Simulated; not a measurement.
Cd2TeSe:
```
Cd2TeSe
1.0
    2.22303     1.28347     7.25909
   -2.22303     1.28347     7.25909
    0.00000    -2.56694     7.25909
Cd Te Se
2 1 1
Direct
  0.00523   0.00523   0.00523
  0.49492   0.49492   0.49492
  0.62388   0.62388   0.62388
  0.12596   0.12596   0.12596
```

x, y and z are the axes in which the lattice vectors are written.

### Question
Give the high-frequency dielectric tensor and the Born effective charge tensors of the independent atoms from DFPT, the unnamed program at the PBEsol level (PAW).

### Answer

ε∞:
```
10.2  0.00  0.00
0.00  10.2  0.00
0.00  0.00  9.22
```
Z* of atom 1 (Cd), rows: field, columns: displacement, in e:
```
2.16  0.00  0.00
0.00  2.16  0.00
0.00  0.00  2.25
```
Z* of atom 2 (Cd), rows: field, columns: displacement, in e:
```
2.33  0.00  0.00
0.00  2.33  0.00
0.00  0.00  2.20
```
Z* of atom 3 (Te), rows: field, columns: displacement, in e:
```
-2.03   0.00   0.00
 0.00  -2.03   0.00
 0.00   0.00  -2.15
```
Z* of atom 4 (Se), rows: field, columns: displacement, in e:
```
-2.46   0.00   0.00
 0.00  -2.46   0.00
 0.00   0.00  -2.29
```

Space group R3m. The workflow started from a Materials Project entry (that database holds measured and hypothetical structures alike); the Crystallography Open Database copy checked does not list it. Its standing as an ambient phase is unchecked. The PBEsol relaxation kept the symmetry of its start; of distortions, only those at the zone centre were tested. Scalar-relativistic: spin–orbit coupling is off unless named, which matters more the heavier the elements.

Potentials: the later of the program's two PAW sets.
